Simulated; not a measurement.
**Question.** Monolayer GeI (capped honeycomb (chair)-type, P-3m1 in the vacuum cell, 4 atoms) is relaxed with r²SCAN+D4 (plane waves, PAW). What in-plane lattice and thickness result?

**Answer.** a = 4.196 Å; 5.76 Å between the outermost nuclei.

Electronic character: zero-gap semimetal without spin–orbit coupling; the valence and conduction bands touch at Γ, a degeneracy that spin–orbit coupling would split. Work function: 5.09 eV. Bader charges: Ge +0.30, I -0.30 e.

The layer was typed in or built on a layer type; whether it exists free-standing was not checked. The r²SCAN+D4 relaxation kept the symmetry of its start; whether a distortion lowers the energy is not shown. Spin–orbit coupling is left out wherever it is not named.

Potentials: the later of the program's two PAW sets.
